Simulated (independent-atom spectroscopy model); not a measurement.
## CaTi₂S₄: electron backscattering and penetration

Material: CaTi₂S₄, density 3.116 g/cm³ (from a DFT-relaxed cell). Monte Carlo simulation with 6000 electron tracks, free-atom Dirac elastic cross sections and the Joy-Luo stopping power; no straggling, secondaries or channelling.

Input settings:

```yaml
task: "sem"
elements: ["Ca", "Ti", "S"]
counts: [1, 2, 4]
density: 3.116   # g/cm^3
beam_energy: [3, 20, 30]   # keV
tilt: 70   # deg
```

Beam tilt 70° from the normal.

```
beam (keV)  backscatter coefficient  mean exit energy / beam energy  depth holding 99 % of tracks (nm)  median deposition depth (nm)  radius holding 90 % of exits (nm)
         3                     0.52                            0.76                                100                            24                                 71
        20                     0.53                            0.79                               2400                           620                               1600
        30                     0.52                            0.80                               4800                          1300                               3300
```

Run: 1.6 s of CPU time on 1 thread of Intel(R) Xeon(R) Processor @ 2.60GHz (shared host), peak memory 0.87 GiB.
